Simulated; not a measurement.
## LaSF: what a change of scf.convergence.dr2_threshold does

Computed with a plane-wave PAW code (scalar-relativistic, PAW set soft_2): PBE+U (S 7 eV), collinear spin, 420 eV cutoff, k-mesh 2×2×2. These are the settings of the reference run.

Cell:

```
cell
1.0
     0.0000    8.2445    0.0000
    -8.2445    0.0000    0.0000
     4.1222   -4.1222    7.0106
La S F
8 8 8
Direct
  0.1138 0.3638 0.2276
  0.6138 0.3638 0.2276
  0.1138 0.8638 0.2276
  0.6138 0.8638 0.2276
  0.6362 0.3862 0.7724
  0.1362 0.3862 0.7724
  0.6362 0.8862 0.7724
  0.1362 0.8862 0.7724
  0.3283 0.5783 0.6566
  0.8283 0.5783 0.6566
  0.3283 0.0783 0.6566
  0.8283 0.0783 0.6566
  0.4217 0.1717 0.3434
  0.9217 0.1717 0.3434
  0.4217 0.6717 0.3434
  0.9217 0.6717 0.3434
  0.0000 0.0000 0.0000
  0.5000 0.0000 0.0000
  0.0000 0.5000 0.0000
  0.5000 0.5000 0.0000
  0.7500 0.7500 0.0000
  0.2500 0.7500 0.0000
  0.7500 0.2500 0.0000
  0.2500 0.2500 0.0000
```

The cell has the charge +1 over a uniform background. The reference run of this cell is solved again as a single point with these keys changed:

| key | reference run | changed run |
| --- | --- | --- |
| scf.convergence.dr2_threshold | not typed | 1e-05 |

Problem. Does this change matter?

Solution. 

```
                                    quantity  reference run  changed run
energy, changed less reference (meV an atom)              0          0.0
                        largest force (eV/Å)           0.21         0.21
                        gap on the mesh (eV)           0.00         0.00
                     moment of the cell (μB)           1.00         1.00
```

It took 11 iterations.

Caveats: the reference run: a carrier lies in a band of the host or at its edge, so the energy may hold band filling; the reference run: bands were filled unevenly over the k points at some point of the run; a single point, atoms not relaxed again.

Time and hardware: 6 timed runs behind this took 4.4 to 22 s of wall time each (median 10 s), on 8 threads of Arm Neoverse V2. For example: PBE+U single point (2 runs, 24 atoms), 5.8 to 11 s each; PBE+U cell relaxation (6 atoms), 11 s; PBE phonon run, 22 s. Launch command: `dft run input.yaml --threads 8 --pin off --max-ram 14336MiB --backend cpu --events-out ev --progress --plain --runs-dir out`. This isn't a like-for-like benchmark. The machines were shared, and the program was a development build.
